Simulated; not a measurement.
Rb₂WO₂F₄ in space group C2/m (No. 12; Rb on 4i, W on 2a, O on 4i, F on 8j) under volume change, r²SCAN in a plane-wave PAW code, shape and atoms relaxed at each volume.

| V (Å³/atom) | E − E(relaxed) (meV/atom) | P (GPa) | gap on the k-mesh (eV) |
|---|---|---|---|
| 15.205 | 14.9 | 3.56 | 2.83 |
| 15.707 | 6.1 | 2.13 | 2.84 |
| 16.208 | 1.4 | 0.96 | 2.86 |
| 16.709 | 0.0 | -0.01 | 2.87 |
| 17.211 | [?] | [?] | [?] |
| 17.712 | 4.7 | -1.38 | 2.88 |
| 18.213 | [?] | [?] | [?] |

Q: What belongs in the gaps?

A: 
- 18.213, E − E(relaxed) (meV/atom): 9.7
- 18.213, P (GPa): -1.83
- 18.213, gap on the k-mesh (eV): 2.89
- 17.211, E − E(relaxed) (meV/atom): 1.3
- 17.211, P (GPa): -0.78
- 17.211, gap on the k-mesh (eV): 2.87

Q: What does a third-order Birch–Murnaghan fit give for V₀, B₀ and B′?

A: V₀ = 16.71 Å³/atom, B₀ = 28.2 GPa, B′ = 6.3.

Q: How does the gap respond to pressure near equilibrium?

A: dE_g/d ln V ≈ 0.3 eV, so dE_g/dP = −(dE_g/d ln V)/B₀ ≈ -11 meV/GPa (for the gap sampled on this mesh).

The workflow started from a Materials Project entry (that database holds measured and hypothetical structures alike); the Crystallography Open Database copy checked does not list it. Its standing as an ambient phase is unchecked. The cell was relaxed with r²SCAN under the symmetry of its start; its stability against distortions is not shown here. The run is not spin-polarised. No Hubbard U is applied. Scalar-relativistic: spin–orbit coupling is off unless named, which matters more the heavier the elements.

Potentials: the later of the program's two PAW sets.
